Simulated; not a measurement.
MgO structure problem

Space group P4₂/mnm (No. 136); a = b = 5.4985 Å, c = 3.2667 Å, α = β = γ = 90.00°

| atom | site | symmetry | x | y | z |
|---|---|---|---|---|---|
| Mg | 4g | m.2m | 0.1791 | 0.1791 | 0.5000 |
| O | 4f | m.2m | 0.3163 | 0.3163 | 0.0000 |

**Question.** Treat the ions as point charges Mg +2, O -2: what are the Madelung potentials and the lattice sum per formula unit?

**Answer.** Ewald energy -47.90 eV per MgO (-4621 kJ/mol). Potentials: Mg (4g) -23.93 V, O (4f) 23.97 V (zero of potential: the cell average). This is the point-charge term alone, without repulsion, polarisation or covalency.

Relaxed structure: r2SCAN, not spin-polarised, no dispersion term. These elements were put into this structure type; it need not be a real phase. Analysis: spglib and pymatgen, 0.01 Å.
